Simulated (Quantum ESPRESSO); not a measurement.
# An isovalent swap in N2: field gradients

Host, cell and atoms relaxed with PBE and no dispersion term (field gradients by the PAW reconstruction of the field gradient on a scalar-relativistic PBE ground state (a modified build of Quantum ESPRESSO, JTH datasets), 25 Ha, k-mesh 6×6×3 through Γ):

| site | site symmetry | Vzz (a.u.) | η_Q | ∣C_Q∣ (MHz) |
|---|---|---|---|---|
| N (atoms 1, 2, 3, 4) | 3m | -1.207 | 0.00 | 5.79 (¹⁴N) |

Its cell: a = 4.2378 Å, b = 4.2378 Å, c = 7.1548 Å, α = 90.00°, β = 90.00°, γ = 120.00°.

Changed cell (atom 1 is the new one; 25 Ha, k-mesh 6×6×3 through Γ):

```yaml
crystal:
  lattice:
    - [4.43496, 0.00000, 0.00000]
    - [-2.21748, 3.84078, 0.00000]
    - [0.00000, 0.00000, 7.12512]
  atoms:
    - { symbol: P, position: [0.33333, 0.66667, 0.32858] }
    - { symbol: N, position: [0.66667, 0.33333, 0.69923] }
    - { symbol: N, position: [0.66667, 0.33333, 0.85399] }
    - { symbol: N, position: [0.33333, 0.66667, 0.11820] }
```
The cell was made here from a computed Materials Project entry: one of 4 N replaced by P, cell and atoms relaxed (PBE without dispersion, pw.x of Quantum ESPRESSO, symmetry kept). The parent is N2 in P6₃/mmc; whether this form has been observed was not checked. The swapped cell is a model, not a known phase. Stability against distortions was not tested.

Quadrupole moments taken as inputs (sizes, barn, from the tables of PySCF and pymatgen): ¹⁴N 0.0204.

Convention: |Vzz| is the largest principal value, η_Q = (Vxx − Vyy)/Vzz, |C_Q| = |eQVzz/h|. Cores are frozen. Against all-electron runs on small test molecules, this scheme's |Vzz| missed by under 1 % on N. P had no test against all-electron runs. Static lattice: thermal averaging is not included.

Problem. What do the sites of the changed cell show?

Solution. 
```tsv
site	distance to atom 1 (Å)	Vzz (a.u.)	η_Q	∣C_Q∣ (MHz)
P (atom 1)	–	-1.740	0.00	–
N1 (atom 2)	3.68	-1.126	0.00	5.40
N2 (atom 3)	4.24	-1.267	0.00	6.07
N3 (atom 4)	1.50	-1.130	0.00	5.42
```
The swap repeats in every cell, so this is an ordered compound and not a dilute impurity.
